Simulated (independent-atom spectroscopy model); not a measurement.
Simulated ion backscattering from a thin film (Rutherford cross sections with L'Ecuyer screening, mean atomic weights, no energy loss or resonances); ideal resolution, and atoms about as light as the ion give no peak. Conditions: 2 MeV ⁴He ions, scattering angle 170°.

**Question.** Every element of the compound shows at least one peak. Which elements are present, and in what ratio?

| energy (keV) | relative intensity |
| --- | --- |
| 725 | 27.1 |
| 1463 | 94.0 |
| 1685 | 100.0 |

In this model the signal per atom, relative to the largest, is 0.0339 for the peak at 725, 0.313 for the peak at 1463, 1.00 for the peak at 1685.

**Answer.** NbV₃O₈. Assignments: 725 O, 1463 V, 1685 Nb. Intensity over signal per atom gives O 27.1/0.0339 ≈ 800, V 94.0/0.313 ≈ 300, Nb 100.0/1.00 ≈ 100, in the ratio 8 : 3 : 1.
